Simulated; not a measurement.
**Zn3P2 and its competing phases**

Level of theory: DFT PBE, scalar-relativistic, plane waves, PAW. All cells share a 420 eV cutoff and Γ-centred k meshes spaced about 0.3 Å⁻¹ or finer (0.25 for metals, 2π included). No spin polarisation.

The zero of energy is the elements' standard structures at the same level; no fitted shifts are applied. The references include black phosphorus.

These are static total energies at zero pressure. The reference form of P is held partly by dispersion forces, which this level lacks.

The competitors are the elements and 2 reference phases of this chemical system (from databases or known types: Zn3P2, ZnP2), relaxed at the same level; other known phases may be missing.

The candidate was reached from: Ni3S2 type (R32).

Space group R32:H (No. 155). a = 6.213 Å, b = 6.213 Å, c = 8.016 Å, α = 90.00°, β = 90.00°, γ = 120.00°
| atom | site | symmetry | x | y | z |
| --- | --- | --- | --- | --- | --- |
| Zn | 9e | .2 | 0.0676 | 0.6667 | 0.1667 |
| P | 6c | 3. | 0.3333 | 0.6667 | 0.9133 |

Question: Is it stable, and against what?

Answer: Not the lowest form: another structure of the same formula lies lower. Its formation energy is -0.092 eV/atom. The lowest competing phase at this composition is this:

```csv
phase,space group,source,share of atoms,ΔE_f (eV/atom)
Zn3P2,P4_2/nmc (No. 137),Materials Project,1.0000,-0.208
```

The candidate lies 116 meV/atom above this phase. The candidate matches no cell in the subsets of the Crystallography Open Database and the Materials Project at hand. It is metastable at best. Phonons aren't part of this comparison.
